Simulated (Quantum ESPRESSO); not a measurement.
Field gradients of TiO₂ from PBE PAW (JTH datasets; density from pw.x of a modified build of Quantum ESPRESSO, gradients reconstructed from it by a script). The input of pw.x:

```
&CONTROL
  calculation = 'scf'
  prefix = 'x'
  pseudo_dir = './pseudo'
  outdir = './out'
  tprnfor = .true.
/
&SYSTEM
  ibrav = 0
  nat = 12
  ntyp = 2
  ecutwfc = 45
  ecutrho = 180
  occupations = 'fixed'
  nbnd = 52
/
&ELECTRONS
  conv_thr = 1e-11
/
ATOMIC_SPECIES
Ti 47.867 Ti.GGA_PBE-JTH.UPF
O 15.999 O.GGA_PBE-JTH.UPF
CELL_PARAMETERS angstrom
    4.545350000000     0.000000000000     0.000000000000
    0.000000000000     5.519620000000     0.000000000000
    0.000000000000     0.000000000000     4.909200000000
ATOMIC_POSITIONS crystal
Ti     0.500000000000     0.672990000000     0.750000000000
Ti     0.500000000000     0.327010000000     0.250000000000
Ti     0.000000000000     0.827010000000     0.250000000000
Ti     0.000000000000     0.172990000000     0.750000000000
O      0.728550000000     0.618280000000     0.081350000000
O      0.271450000000     0.381720000000     0.918650000000
O      0.771450000000     0.881720000000     0.581350000000
O      0.228550000000     0.118280000000     0.418650000000
O      0.228550000000     0.881720000000     0.918650000000
O      0.771450000000     0.118280000000     0.081350000000
O      0.271450000000     0.618280000000     0.418650000000
O      0.728550000000     0.381720000000     0.581350000000
K_POINTS automatic
5 4 5 0 0 0
```
The geometry is a computed Materials Project entry, not a measured one. It is TiO2 in Pbcn; whether this form has been observed was not checked. Stability against distortions was not tested. Forces on the atoms reach 0.13 eV/Å at this level. The run has no spin polarisation.

Vzz is the sum of three terms, each taken along its main axis: the smooth valence density, the ions (nucleus and frozen core) with the augmentation charges of all other spheres, and the all-electron minus smooth density in the atom's own sphere. The split hangs on the datasets.  Cores are frozen. Against all-electron runs on small test molecules, this scheme's |Vzz| missed by −2 to +6 % on O. Ti had no test against all-electron runs.

```json
[
 {"site": "Ti (atoms 1, 2, 3, 4)", "smooth valence density": "0.041", "ions and other spheres": "-0.031", "own sphere": "[?]", "Vzz (a.u.)": "[?]"},
 {"site": "O (atoms 5, 6, 7, 8, 9, 10, …)", "smooth valence density": "0.250", "ions and other spheres": "-0.322", "own sphere": "[?]", "Vzz (a.u.)": "[?]"}
]
```

What belongs in the gaps?


- Ti (atoms 1, 2, 3, 4), own sphere: 0.280
- Ti (atoms 1, 2, 3, 4), Vzz (a.u.): 0.291
- O (atoms 5, 6, 7, 8, 9, 10, …), own sphere: -0.199
- O (atoms 5, 6, 7, 8, 9, 10, …), Vzz (a.u.): -0.271
